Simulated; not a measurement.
An input (plane waves, PAW) for fluorite-structured AcP2 that has something wrong with it:

```yaml
crystal:
  lattice:
    - [0.0, 3.4727813012, 3.4727813012]
    - [3.4727813012, 0.0, 3.4727813012]
    - [3.4727813012, 3.4727813012, 0.0]
  atoms:
    - { symbol: Ac, position: [0.0, 0.0, 0.0] }
    - { symbol: P, position: [0.25, 0.25, 0.25] }
    - { symbol: P, position: [0.75, 0.75, 0.75] }
basis:
  ecutwfc: "520 ev"
  ecutrho_ratio: 5
kpoints:
  mp_grid: { grid: [8, 8, 8] }
hamiltonian:
  xc: pbesol
scf:
  occupations: { method: gaussian, width: 0.05 }
  max_iter: 60
output:
  forces: true
  stress: true
```

Launched as:
```sh
dft run input.yaml --threads 4 --pin off --max-ram 4096MiB --backend cpu --events-out ev --progress --plain --runs-dir out
```

What is wrong with it?

A cutoff in the wrong unit. Against the sound input: basis.ecutwfc: 600 → "520 ev" (the cap on iterations is only a precaution).

What the program printed:

```
Error: YAML parse error: error: line 11 column 12: unknown unit factor `ev` — a unit is read by its exact case: `eV` is a unit here, `ev` is not
  --> <input>:11:12
   |
```

The input was refused before any iteration. It ran for 0.03 s on 4 threads of Intel(R) Xeon(R) Platinum 8259CL CPU @ 2.50GHz (Skylake/Cascade Lake), on a shared host, peak memory 0.03 GiB. The run before the change (PBEsol, 600 eV, 8×8×8 mesh) gave:

```tsv
run	P (GPa)	gap on the mesh (eV)	cell moment (μB)	largest force component (eV/Å)
sound	0.0	metal	–	0.000
```

This is a trial structure made by placing the elements on a prototype's sites, so it needn't be the stable form.

Of that run: The cell is a metal with an odd number of electrons, and spin polarisation wasn't tried.
